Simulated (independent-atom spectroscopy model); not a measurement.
# X-ray fluorescence of K₅La₄Si₄O₁₆F

Material: K₅La₄Si₄O₁₆F, density 4.277 g/cm³ (from a DFT-relaxed cell). Calculated with the Sherman equation for a thick sample under monochromatic light: primary fluorescence only, ideal detector. Only a fixed set of main lines is modelled (Kα, Kβ; from Sc Lℓ, Lη, Lα, Lβ1-4,6,15, Lγ1-3; from Gd Mα and Mβ, which are rough), and Siegbahn partners within 80 eV are merged at their weighted mean. Lines under 1 keV or 0.3 % are left out.

Conditions: 30 keV photons, incidence 90°, take-off 30° from the surface.

```tsv
energy (keV)	assignment	relative intensity	depth (μm)
1.740	Si Kα1,2	0.48	0.55
3.313	K Kα1,2	24.1	2.3
3.590	K Kβ1,3	3.4	2.9
4.121	La Lℓ	2.9	2.8
4.529	La Lη	1.6	3.6
4.649	La Lα1,2	100.0	3.8
5.042	La Lβ1	75.2	4.7
5.062	La Lβ4	23.3	4.8
5.143	La Lβ3	37.3	5.0
5.212	La Lβ6	1.2	5.1
5.384	La Lβ2,15	23.9	5.6
5.792	La Lγ1	9.4	3.5
6.069	La Lγ2,3	9.0	3.1
```

The depth is the 1/e sampling depth of each line in this geometry.

No peak is listed for O, F: its lines are not excited, lie outside the range or fall under the cut.
